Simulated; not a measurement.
A starting guess for In3GaSbAs3:

```xyz
8
Lattice="4.2904 0.0000 0.0000 0.0000 4.2904 0.0000 0.0000 0.0000 12.1350" Properties=species:S:1:pos:R:3 pbc="T T T"
In     0.0000     0.0000     0.0000
As     2.1452     0.0000     1.5124
In     2.1452     2.1452     3.0247
As     0.0000     2.1452     4.5371
In     0.0000     0.0000     6.0495
As     2.1452     0.0000     7.5618
Ga     2.1452     2.1452     9.0832
Sb     0.0000     2.1452    10.6136
```

Problem. What pressure and largest force component does plane-wave PAW PBEsol find here?

Solution. 1.4 GPa and 1.51 eV/Å.

Problem. Cell and atoms are relaxed under the start's symmetry. What changes?

Solution. The volume grows by 1.4 % and the energy changes by -35 meV/atom; space group Pmm2. Structure at the end of this first relaxation, on a coarse k-mesh:
```xyz
8
Lattice="4.3209 0.0000 0.0000 0.0000 4.2965 0.0000 0.0000 0.0000 12.1975" Properties=species:S:1:pos:R:3 pbc="T T T"
In     0.0000     0.0000     0.0563
As     2.1604     0.0000     1.5663
In     2.1604     2.1483     3.0983
As     0.0000     2.1483     4.6080
In     0.0000     0.0000     6.1356
As     2.1604     0.0000     7.6596
Ga     2.1604     2.1483     8.9839
Sb     0.0000     2.1483    10.4926
```

The start of the workflow was typed in or built on a structure type; neither database checked (COD, Materials Project) lists it. Its standing as an ambient phase is unchecked. Symmetry was held in the PBEsol relaxation; its stability against distortions is not shown here. Scalar-relativistic: spin–orbit coupling is off unless named, which matters more the heavier the elements.

Potentials: the earlier of the program's two PAW sets. The files were generated under PBE; for other functionals the program regenerates the frozen cores, and for LDA and PBEsol the local potential too.
